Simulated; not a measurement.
A starting guess for GaP:

```xyz
2
Lattice="0.0000 2.6988 2.6988 2.6988 0.0000 2.6988 2.6988 2.6988 0.0000" Properties=species:S:1:pos:R:3 pbc="T T T"
P      4.0483     4.0483     4.0483
Ga     0.0000     0.0000     0.0000
```

What pressure does PBE in a plane-wave PAW code find here?

5.2 GPa.

Cell and atoms are relaxed under the start's symmetry. What changes?

The volume grows by 6.1 % and the energy changes by -19 meV/atom; space group F-43m. Structure at the end of this first relaxation, on an 8×8×8 k-mesh:
```xyz
2
Lattice="0.0000 2.7529 2.7529 2.7529 0.0000 2.7529 2.7529 2.7529 0.0000" Properties=species:S:1:pos:R:3 pbc="T T T"
P      4.1293     4.1293     4.1293
Ga     0.0000     0.0000     0.0000
```

Symmetry was held in the PBE relaxation. Spin–orbit coupling is left out wherever it is not named.

Potentials: the later of the program's two PAW sets.
